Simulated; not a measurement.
**Stability checks on a candidate for CoSi₄Ni₃**

The cell was found from a structure generator's guess, not taken from experiment.

Level of theory: DFT PBE, scalar-relativistic, plane waves, PAW. Settings of the last relaxation (8-atom cell): 420 eV, 12×6×8 k points, Gaussian smearing of 0.10 eV, no spin polarisation.

```
Co Si Ni
1.0
     3.09394    0.00000    0.00000
     0.00000    6.35087    0.00000
     0.00000    0.00000    4.72085
Co Si Ni
1 4 3
Direct
  0.50000 0.00000 0.66258
  0.50000 0.00000 0.16153
  0.50000 0.50000 0.15364
  0.00000 0.75741 0.84109
  0.00000 0.24259 0.84109
  0.50000 0.50000 0.65995
  0.00000 0.74461 0.34007
  0.00000 0.25539 0.34007
```

The zero of energy is the elements' standard structures at the same level; no fitted shifts are applied.

Q: These tests were run: energy against the elements; phonons on a 2×1×2 q mesh. What do they show?

A:

| test | result |
| --- | --- |
| energy against the elements | −0.48 eV/atom |
| phonons on a 2×1×2 q mesh | no imaginary mode on the mesh |

It fails none of these tests. Other phases of the system weren't compared here, so this isn't yet thermodynamic stability.

Trial moments died out on the coarse mesh, so the last step has no spin; another magnetic start might hold. The run for the phonons used a 12×6×8 k mesh and Fermi–Dirac smearing of 0.15 eV.

Wall-clock times, where recorded: PBE single point (8 atoms), 37 s; PBE cell relaxation (2 runs, 8 atoms), 2.7 to 4.6 min each; PBE phonon run, 57 min. They ran on 4 threads of Intel Xeon at 2.5 GHz (Skylake/Cascade Lake). Each time covers all that its run computed. The hosts were shared, so the times are rough. The program was a development build.
